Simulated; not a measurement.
CdSe (zinc blende, space group No. 216) at seven volumes, DFT-PBE with PAW potentials, scaled uniformly. One row is withheld.

```json
[
 {"V (Å³/atom)": "27.061", "P (GPa)": "5.25", "gap on the k-mesh (eV)": "0.69"},
 {"V (Å³/atom)": "27.953", "P (GPa)": "?", "gap on the k-mesh (eV)": "?"},
 {"V (Å³/atom)": "28.845", "P (GPa)": "1.46", "gap on the k-mesh (eV)": "0.56"},
 {"V (Å³/atom)": "29.737", "P (GPa)": "-0.01", "gap on the k-mesh (eV)": "0.49"},
 {"V (Å³/atom)": "30.629", "P (GPa)": "-1.24", "gap on the k-mesh (eV)": "0.43"},
 {"V (Å³/atom)": "31.521", "P (GPa)": "-2.28", "gap on the k-mesh (eV)": "0.37"},
 {"V (Å³/atom)": "32.413", "P (GPa)": "-3.16", "gap on the k-mesh (eV)": "0.32"}
]
```

**Question.** Fit the shown pressures and predict the withheld one.

**Answer.** P = (3/2)B₀(x^(7/2) − x^(5/2))[1 + (3/4)(B′ − 4)(x − 1)] with x = (V₀/V)^(2/3). Least squares on the six rows gives V₀ = 29.733 Å³/atom, B₀ = 44.7 GPa, B′ = 4.66. At V = 27.953, x = 1.0420 and P = 3.19 GPa. The run itself gave 3.19 GPa.

**Question.** Do the same for the gap.

**Answer.** The gap is close to linear in y = ln(V/V₀), and at this rounding the rows fix no curvature: E_g ≈ 0.49 − 2.1y eV; at y = -0.0617 that is 0.62 eV. The run gave 0.62 eV.

Space group F-43m (zinc blende). The cell was relaxed with PBE under the symmetry of its start; phonons on a q-mesh show no instability. Spin–orbit coupling is left out wherever it is not named.

Potentials: the later of the program's two PAW sets.
